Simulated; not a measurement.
Relaxed-ion elastic tensor of ScRu (CsCl type, Pm-3m) in GPa (Voigt order), the unnamed program at the PBEsol level (PAW); density 7.64 g/cm³, 15.88 Å³ per atom.

```tsv
	1	2	3	4	5	6
1	262	103	103	0.0	0.0	0.0
2	103	262	103	0.0	0.0	0.0
3	103	103	262	0.0	0.0	0.0
4	0.0	0.0	0.0	48.0	0.0	0.0
5	0.0	0.0	0.0	0.0	48.0	0.0
6	0.0	0.0	0.0	0.0	0.0	48.0
```

Task: Is the crystal mechanically stable?

Result: Yes: the smallest eigenvalue of C is 48.0 GPa.

Task: Work out the Voigt, Reuss and Hill averages.

Result: K_V = 156, K_R = 156, K_H = 156; G_V = 60.6, G_R = 57.0, G_H = 58.8 GPa.

Task: Give Young's modulus, Poisson's ratio, Pugh's ratio and the universal anisotropy index.

Result: E = 9KG/(3K + G) = 157 GPa; ν = 0.33; K/G = 2.66 (ductile by the Pugh limit of 1.75); A_U = 5G_V/G_R + K_V/K_R − 6 = 0.32.

Task: Estimate the sound speeds and the Debye temperature.

Result: v_l = √((K + 4G/3)/ρ) = 5540 m/s, v_t = √(G/ρ) = 2780 m/s, mean 3110 m/s; Θ = (h/k)(3n/4πV)^(1/3) v_m = 369 K.

Task: Give the Zener ratio and Young's modulus along [100], [110] and [111].

Result: A = 2C44/(C11 − C12) = 0.60; 1/E = S11 − 2(S11 − S12 − S44/2)Γ with Γ = 0, 1/4, 1/3 gives 204, 143, 131 GPa.

Task: Solve the Christoffel equation for the three sound speeds along [100], [110], [111].

Result: Eigenvalues of C_ijkl n_j n_l equal ρv². In km/s, slowest first: [100] 2.51, 2.51, 5.86; [110] 2.51, 3.23, 5.50; [111] 3.01, 3.01, 5.37.

The workflow started from an entry of the Crystallography Open Database (COD). Whether it is the stable phase at ambient conditions was not checked. The cell was relaxed with PBEsol under the symmetry of its start; of distortions, only those at the zone centre were tested. The run is not spin-polarised. As this level gives no gap, shear constants depend on the k-mesh and smearing (Fermi–Dirac, 0.1 eV here).

Potentials: the later of the program's two PAW sets.
